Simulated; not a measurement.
**Question.** Ge2Mo (MoSi2 or CaC2 type, I4/mmm) is relaxed with plane-wave PAW r²SCAN. What lattice parameters of the conventional cell result?

**Answer.** a = 3.319 Å, c = 8.191 Å.

**Question.** Give the free coordinates with the occupied sites.

**Answer.** In one choice of origin and axes:

```tsv
atom	site	symmetry	x	y	z
Ge	4e	4mm	0.0000	0.0000	0.3384
Mo	2a	4/mmm	0.0000	0.0000	0.0000
```

**Question.** Is it a metal or does it have a gap at this level?

**Answer.** No gap at this level.

The workflow started from a Materials Project entry (that database holds measured and hypothetical structures alike); the Crystallography Open Database copy checked does not list it. COD files the formula under space group No. 62, so this cell is another polymorph or a model. Its standing as an ambient phase is unchecked. The cell was relaxed with r²SCAN under the symmetry of its start; whether a distortion lowers the energy is not shown. No spin polarisation was allowed. Scalar-relativistic: spin–orbit coupling is off unless named, which matters more the heavier the elements.

Potentials: the later of the program's two PAW sets.
